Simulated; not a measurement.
Property card for B6P

B₆P:
```
B6P
1.0
    2.98484     1.72330     3.92948
   -2.98484     1.72330     3.92948
    0.00000    -3.44660     3.92948
B P
12 2
Direct
  0.18383   0.71754   0.18383
  0.81617   0.28246   0.81617
  0.18383   0.18383   0.71754
  0.81617   0.81617   0.28246
  0.71754   0.18383   0.18383
  0.28246   0.81617   0.81617
  0.01324   0.32623   0.01324
  0.98676   0.67377   0.98676
  0.01324   0.01324   0.32623
  0.98676   0.98676   0.67377
  0.32623   0.01324   0.01324
  0.67377   0.98676   0.98676
  0.40505   0.40505   0.40505
  0.59495   0.59495   0.59495
```

Space group R-3m (No. 166); conventional cell a = b = 5.9697 Å, c = 11.7884 Å, α = β = 90.00°, γ = 120.00°.

Method: PBEsol in a plane-wave PAW code. The cell and atoms are relaxed at this level. Other levels are named where they apply.

Cell and energy:

| Property | Value |
|---|---|
| Volume per atom | 8.66 Å³ |
| Density | 2.62 g/cm³ |
| Formation energy from the elements (no fitted shifts) | -0.29 eV/atom |

Electronic structure:

| Item | Result |
|---|---|
| Band gap | 2.39 eV (smallest direct gap 2.42 eV) |
| Valence-band maximum | off the standard path, at k = (-0.010, -0.010, 0.245) in fractions of the reciprocal vectors |
| Conduction-band minimum | at L (3 equivalent valleys) |
| Electron effective mass | 0.19, 0.55, 1.0 mₑ (principal values) |
| Hole effective mass | 0.36, 0.75, 7.2 mₑ (principal values) |
| HSE06 gap on the PBEsol cell | 3.25 eV |

Mechanics:

| Quantity | Result |
|---|---|
| Bulk modulus (Birch–Murnaghan fit) | 204 GPa |
| Pressure derivative B′ | 3.6 |
| Elastic constants (relaxed ions, GPa) | C11 = 476, C12 = 95.3, C13 = 77.2, C14 = -6.2, C33 = 403, C44 = 197 |
| Mechanical stability | stable (all eigenvalues of C positive) |
| Hill bulk and shear moduli | 205 and 190 GPa |
| Young's modulus | 436 GPa |
| Poisson's ratio | 0.15 |
| Debye temperature from the elastic constants | 1350 K |

Dielectric response:

| Property | Result |
|---|---|
| Electronic dielectric constant ε∞ (DFPT) | 7.61 (xx = yy), 7.62 (zz) |
| Static dielectric constant ε0 (ions relaxed, cell fixed) | 7.79 (xx = yy), 8.17 (zz) |
| Born charges (a third of the trace) | B -0.22 to -0.10, P +0.96 e |

Phonons:

| Item | Value |
|---|---|
| Highest zone-centre frequency (without LO–TO term) | 1055 cm⁻¹ |
| Zone-centre stability | no imaginary mode at Γ |
| Dynamical stability on the path | stable (no imaginary branch) |
| Zero-point energy | 126.7 meV/atom |
| Vibrational entropy at 300 K | 6.5 J/(K·mol of atoms) |

The first step of the workflow began from a Materials Project structure, measured or hypothetical; the Crystallography Open Database copy checked does not list it. Whether it is the stable phase at ambient conditions was not checked. The PBEsol relaxation kept the symmetry of its start. The references are the lowest solids computed at this level, not always the standard phases.

Potentials: the later of the program's two PAW sets.
